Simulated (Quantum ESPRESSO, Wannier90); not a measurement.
Tight-binding from DFT: WS2 monolayer

```yaml
crystal:
  lattice:
    - [3.18422, 0.00000, 0.00000]
    - [-1.59211, 2.75762, 0.00000]
    - [0.00000, 0.00000, 17.11998]
  atoms:
    - { symbol: W, position: [0.66667, 0.33333, 0.00000] }
    - { symbol: S, position: [0.33333, 0.66667, 0.90888] }
    - { symbol: S, position: [0.33333, 0.66667, 0.09112] }
```

Cell from Materials Project (mp-224), symmetrised, no further relaxation. Computed values, not measurements, from PBEsol: Quantum ESPRESSO (norm-conserving PseudoDojo potentials, cutoff 60 Ry, no spin polarisation, no spin-orbit coupling) on a Γ-centred 12×12×1 mesh, then Wannier90. Density: 12×12×1 mesh, cold smearing 0.01 Ry. The layer is cut from the bulk entry, unrelaxed, and repeats every 17.1 Å along c. Spin-orbit coupling is left out although heavy elements are present.

Base run: 11 functions from bands 7-27 of the 27 computed, start hydrogen-like W: d; S: p, centres 0.05 Å off the atoms, frozen window up to 3.27 eV relative to the valence-band maximum, outer window open. Its settings: num_cg_steps = 5, trial_step = 2 and dis_mix_ratio = 0.5 (the program's defaults), conv_tol = 1.0e-6 over 4 steps, num_iter = 800, dis_conv_tol = 1.0e-6, dis_num_iter = 1000. One of them is changed at a time.

```tsv
run	disentanglement steps	localisation steps	Ω_I (Å²)	Ω_total (Å²)	ended
base	57	608	18.884	20.192	converged
num_cg_steps = 20	57	73	18.884	20.191	converged
conv_tol = 1.0e-10	57	800	18.884	20.192	step limit
dis_mix_ratio = 0.2	166	608	18.884	20.192	converged
```
